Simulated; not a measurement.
CeS:
```cif
data_CeS
_chemical_formula_sum 'Ce1 S1'
_space_group_name_H-M_alt 'P 1'
_space_group_IT_number 1
_cell_length_a 4.01990
_cell_length_b 4.01990
_cell_length_c 4.01990
_cell_angle_alpha 60.000
_cell_angle_beta 60.000
_cell_angle_gamma 60.000
loop_
_space_group_symop_operation_xyz
  'x, y, z'
loop_
_atom_site_label
_atom_site_type_symbol
_atom_site_fract_x
_atom_site_fract_y
_atom_site_fract_z
_atom_site_occupancy
Ce1 Ce 0.00000 0.00000 0.00000 1
S1 S 0.50000 0.50000 0.50000 1
```

Relaxed with r²SCAN.

Tabulate the valence density and the electron localisation function along the shortest Ce–S contact (2.84 Å), the unnamed program at the r²SCAN level (PAW).



```tsv
distance from Ce (Å)	density (e/Å³)	ELF
0.28	-0.77	0.21
0.43	1.57	0.65
0.57	2.51	0.84
0.71	2.22	0.88
0.85	1.50	0.85
0.99	0.88	0.71
1.14	0.50	0.42
1.28	0.32	0.19
1.42	0.27	0.17
1.56	0.31	0.34
1.71	0.41	0.62
1.85	0.58	0.79
1.99	0.81	0.84
2.13	1.04	0.82
2.27	1.14	0.72
2.42	0.98	0.46
2.56	0.57	0.12
```

The density is the valence pseudo-density with augmentation charge, so density and ELF within about 1 Å of a nucleus are not all-electron values.

Space group Fm-3m (rock salt). The first step of the workflow began from a Materials Project structure, measured or hypothetical; the Crystallography Open Database files this formula in space group No. 225, but the cells were not matched. Whether it is the stable phase at ambient conditions was not checked. The r²SCAN relaxation kept the symmetry of its start; of distortions, only those at the zone centre were tested. The run is not spin-polarised. The 4f shell is in the valence. No Hubbard U is applied. Spin–orbit coupling is left out wherever it is not named.

Potentials: the later of the program's two PAW sets.
